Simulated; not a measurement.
**From the elastic tensor of IrRu$_{3}$ to moduli and sound speeds**

Theory: DFT PBE, scalar-relativistic, plane waves, PAW. Plane waves to 420 eV; Γ-centred k mesh 18×18×6; Fermi-Dirac smearing of 0.15 eV. No spin polarisation.

Space group P-6m2 (No. 187), hexagonal, a = 2.730 Å, c = 8.655 Å. Around Ru on a site of symmetry -6m2 lie 12 Ru at 2.64–2.73 Å; Ru on a site of symmetry 3m is surrounded by 9 Ru at 2.64–2.73 Å and 3 Ir at 2.71 Å; Ir has 6 Ru at 2.71 Å and 6 Ir at 2.73 Å.

It was reached by relaxing an invented guess, and it needn't be the stable form of this composition. In a metal, frequencies and elastic constants depend on the k mesh and the smearing, soft modes and shear constants most. Spin–orbit coupling is left out, which matters for heavy elements.

Relaxed-ion constants (GPa, on the Cartesian axes of the calculation):
```
578.9 187.5 174.9   0.0   0.0   0.0
187.5 578.9 174.9   0.0   0.0   0.0
174.9 174.9 638.1   0.0   0.0   0.0
  0.0   0.0   0.0 155.8   0.0   0.0
  0.0   0.0   0.0   0.0 155.8   0.0
  0.0   0.0   0.0   0.0   0.0 195.7
```

Density 14.724 g/cm³; 4 atoms in 55.87 Å³.

With S = C⁻¹: B_V = (C11+C22+C33+2(C12+C13+C23))/9, G_V = (C11+C22+C33−C12−C13−C23+3(C44+C55+C66))/15, 1/B_R = S11+S22+S33+2(S12+S13+S23), 15/G_R = 4(S11+S22+S33−S12−S13−S23)+3(S44+S55+S66); Hill is their mean. Then v_l = √((B+4G/3)/ρ), v_t = √(G/ρ), v_m = [(2/v_t³+1/v_l³)/3]^(−1/3) and Θ = (ħ/k_B)·v_m·(6π²n/V)^(1/3) for n atoms in the volume V; E = 9BG/(3B+G), ν = (3B−2G)/(2(3B+G)) and A^U = 5G_V/G_R + B_V/B_R − 6.

```
Bulk modulus, Voigt / Reuss / Hill          : 318.9 / 318.6 / 318.8 GPa
Shear modulus, Voigt / Reuss / Hill         : 185.4 / 181.6 / 183.5 GPa
Young's modulus                             : 462 GPa
Poisson ratio                               : 0.259
Pugh ratio B/G                              : 1.74 (under 1.75, the rule of thumb for brittle)
Universal anisotropy index                  : 0.10
Longitudinal and transverse sound speeds    : 6186 and 3530 m/s
Debye temperature from the mean sound speed : 485 K
```

Time and hardware: the PBE elastic-constant run behind this (4 atoms in its input) needed 14 min of wall time on one thread of Intel Xeon 6975P-C (Granite Rapids), with a peak memory of 1.2 GiB. The command was `dft run input.yaml --threads 1 --pin off --max-ram 2560MiB --backend cpu --events-out ev --progress --plain --runs-dir out`. The host was shared with other jobs. The program was a development build.
